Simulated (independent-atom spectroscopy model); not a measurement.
**Photoelectron survey of HoCd**

Material: HoCd, density 9.056 g/cm³ (from a DFT-relaxed cell). Simulated without chemical shifts from Dirac-Slater cross sections, dipole angular factors and TPP-2M paths; analyser transmission is flat. The TPP-2M gap parameter is set to 0, which shortens the paths if the solid is an insulator. Listed are full shells bound by more than 14 eV, with kinetic energy above 150 eV and area above 1 % of the strongest (a doublet is listed only if both partners pass the cuts on binding and kinetic energy, and then whole if its stronger partner passes 1 %); Auger lines and the 2s levels of N, O and F are left out, and shallow levels are bands in real solids.

Conditions: photon energy 1486.7 eV, 90° between source and analyser.

```csv
binding energy (eV),assignment,relative intensity
24.1,Ho 5p3/2,5.4
30.8,Ho 5p1/2,2.6
49.3,Ho 5s,2.9
63.9,Cd 4p,21.2
109.8,Cd 4s,6.7
160.0,Ho 4d,100.0
308.2,Ho 4p3/2,34.8
343.5,Ho 4p1/2,15.2
405.2,Cd 3d5/2,82.9
411.9,Cd 3d3/2,57.1
432.4,Ho 4s,13.0
618.4,Cd 3p3/2,55.3
652.6,Cd 3p1/2,26.5
772.0,Cd 3s,18.7
```

Task: How do the shares of the listed intensity compare with the atomic fractions?

Result: Cd: 60.7 % of the intensity, 50.0 % of the atoms; Ho: 39.3 % of the intensity, 50.0 % of the atoms. Subshell cross sections and mean free paths differ from peak to peak.
